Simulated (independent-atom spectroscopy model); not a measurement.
**Ion backscattering of Al₅CuMo₂**

Material: Al₅CuMo₂, density 5.519 g/cm³ (from a DFT-relaxed cell). Simulated ion backscattering from a thin film (Rutherford cross sections with L'Ecuyer screening, mean atomic weights, no energy loss or resonances); ideal resolution, and atoms about as light as the ion give no peak.

Conditions: 0.3 MeV ¹H ions, scattering angle 170°.

```
energy (keV)  assignment  relative intensity  kinematic factor  cross section (b/sr)
       258.7          Al                24.4            0.8622                  2.45
       281.7          Cu                24.1            0.9390                  12.1
       287.8          Mo               100.0            0.9592                  25.2
```

Question: How do the shares of the listed intensity compare with the atomic fractions?

Answer: Mo: 67.4 % of the intensity, 25.0 % of the atoms; Al: 16.4 % of the intensity, 62.5 % of the atoms; Cu: 16.2 % of the intensity, 12.5 % of the atoms. The Rutherford cross section grows roughly as Z².
